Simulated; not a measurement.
According to DFT-PBEsol with PAW potentials, Ta$_{2}$SiN in the hexagonal phase (P6_3/mmc; Si on 2d, Ta on 4f, N on 2a) relaxes to a = 3.192 Å, c = 12.078 Å. Si has 6 nearest neighbours from 2.63 Å (trigonal prismatic); N has 6 nearest neighbours from 2.17 Å (octahedral). Its formation energy from the elements is -0.71 eV/atom, with no fitted shifts.

Electronic character: metallic (no gap). Gap from PBEsol with spin–orbit coupling: none (metallic).

The relaxed-ion elastic constants in GPa are C11 = 292, C12 = 198, C13 = 214, C33 = 362, C44 = 185. The elastic constants imply a Debye temperature near 373 K. The highest mode at Γ lies at 527 cm^-1.

The start of the workflow was typed in or built on a structure type; neither database checked (COD, Materials Project) lists it. Whether it is the stable phase at ambient conditions was not checked. Symmetry was held in the PBEsol relaxation; its stability against distortions is not shown here. The run is not spin-polarised. As this level gives no gap, shear constants depend on the k-mesh and smearing (Fermi–Dirac, 0.1 eV here). As this level gives no gap, phonon frequencies hold no LO–TO term and depend on the k-mesh and smearing (Fermi–Dirac, 0.1 eV here). On the denser mesh and wider smearing of the elastic run this cell carries a stress of 0.4 GPa. The references are the lowest solids computed at this level, not always the standard phases (solids in place of the gases). Scalar-relativistic: spin–orbit coupling is off unless named, which matters more the heavier the elements.

Potentials: the later of the program's two PAW sets.
